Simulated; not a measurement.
TiRh:
```
TiRh
1.0
    2.96556     0.00000     0.00000
    0.00000     2.96556     0.00000
    0.00000     0.00000     3.40737
Ti Rh
1 1
Direct
  0.50000   0.50000   0.50000
  0.00000   0.00000   0.00000
```

Relaxed with PBE. Special points in fractions of this cell's reciprocal vectors: Γ (0.000, 0.000, 0.000); X (0.000, 0.500, 0.000); M (0.500, 0.500, 0.000); Z (0.000, 0.000, 0.500); R (0.000, 0.500, 0.500); A (0.500, 0.500, 0.500).

Q: List the band energies nearest the Fermi level at these points for plane-wave PAW PBE.

A: In eV from the Fermi level; about four levels below and three above (degenerate sets whole), none deeper than 8.9 eV; points with the same levels are listed once.

| k | below | above |
|---|---|---|
| Γ | -4.99 -2.40 -2.40 -1.62 | 0.23 1.27 2.54 |
| X | -2.35 -1.64 -0.87 -0.28 | 0.68 1.33 1.60 |
| M | -4.87 -4.18 -4.18 -0.31 | 0.80 1.57 1.57 |
| Z | -2.16 -2.16 -1.26 -1.25 -0.63 | 0.88 0.88 1.98 |
| R | -4.97 -3.15 -2.99 -1.45 | 0.21 0.55 0.59 |
| A | -1.48 -1.48 -1.04 -0.29 | 2.20 2.91 8.61 |

Space group P4/mmm (L1₀ or tetragonal B2). The first step of the workflow began from a Materials Project structure, measured or hypothetical; the Crystallography Open Database files this formula in space group No. 123, but the cells were not matched. Whether it is the stable phase at ambient conditions was not checked. The cell was relaxed with PBE under the symmetry of its start; its stability against distortions is not shown here. The run is not spin-polarised. Scalar-relativistic: spin–orbit coupling is off unless named, which matters more the heavier the elements.

Potentials: the later of the program's two PAW sets.
